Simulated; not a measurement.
A starting guess for AlZnInO$_{4}$:

```yaml
crystal:
  lattice:
    - [1.63721, 0.94524, 8.63570]
    - [-1.63721, 0.94524, 8.63570]
    - [0.00000, -1.89048, 8.63570]
  atoms:
    - { symbol: In, position: [0.00000, 0.00000, 0.00000] }
    - { symbol: Al, position: [0.21710, 0.21710, 0.21710] }
    - { symbol: Zn, position: [0.78290, 0.78290, 0.78290] }
    - { symbol: O, position: [0.12820, 0.12820, 0.12820] }
    - { symbol: O, position: [0.87180, 0.87180, 0.87180] }
    - { symbol: O, position: [0.29280, 0.29280, 0.29280] }
    - { symbol: O, position: [0.70720, 0.70720, 0.70720] }
```

Task: What pressure and largest force component does DFT-r²SCAN with PAW potentials find here?

Result: -1.7 GPa and 3.39 eV/Å.

Task: Cell and atoms are relaxed under the start's symmetry. What changes?

Result: The volume shrinks by 2.4 % and the energy changes by -151 meV/atom; space group R3m. Structure at the end of this first relaxation, on a coarse k-mesh:
```yaml
crystal:
  lattice:
    - [1.62708, 0.93939, 8.53200]
    - [-1.62708, 0.93939, 8.53200]
    - [0.00000, -1.87878, 8.53200]
  atoms:
    - { symbol: In, position: [0.99556, 0.99556, 0.99556] }
    - { symbol: Al, position: [0.21285, 0.21285, 0.21285] }
    - { symbol: Zn, position: [0.78170, 0.78170, 0.78170] }
    - { symbol: O, position: [0.13940, 0.13940, 0.13940] }
    - { symbol: O, position: [0.87954, 0.87954, 0.87954] }
    - { symbol: O, position: [0.28604, 0.28604, 0.28604] }
    - { symbol: O, position: [0.70491, 0.70491, 0.70491] }
```

A made-up cell: these elements were put on the sites of a structure type; neither database checked (COD, Materials Project) lists it. Its standing as an ambient phase is unchecked. Symmetry was held in the r²SCAN relaxation; whether a distortion lowers the energy is not shown.

Potentials: the earlier of the program's two PAW sets. The files were generated under PBE; for other functionals the program regenerates the frozen cores, and for LDA and PBEsol the local potential too.
